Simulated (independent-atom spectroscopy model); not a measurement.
Simulated ion backscattering from a thin film (Rutherford cross sections with L'Ecuyer screening, mean atomic weights, no energy loss or resonances); ideal resolution, and atoms about as light as the ion give no peak. Conditions: 3 MeV ⁷Li ions, scattering angle 170°.

**Question.** Which composition gives this spectrum?

```
energy (keV)  relative intensity
         463                 6.7
        1241                 5.3
        1932                 9.3
        2411                60.3
        2534               100.0
```

In this model the signal per atom, relative to the largest, is 0.00951 for the peak at 463, 0.0526 for the peak at 1241, 0.185 for the peak at 1932, 0.603 for the peak at 2411, 1.00 for the peak at 2534.

A. Ho₂CuTe₂S₂O₁₄
B. Ho₂Cu₂Te₄SO₁₃
C. Ho₂Cu₂Te₄S₃O₂₈
D. Ho₂Cu₂Te₃SO₁₄

**Answer.** A. Assignments: 463 O, 1241 S, 1932 Cu, 2411 Te, 2534 Ho. Intensity over signal per atom gives O 6.7/0.00951 ≈ 700, S 5.3/0.0526 ≈ 100, Cu 9.3/0.185 ≈ 50, Te 60.3/0.603 ≈ 100, Ho 100.0/1.00 ≈ 100, in the ratio 14 : 2 : 1 : 2 : 2.
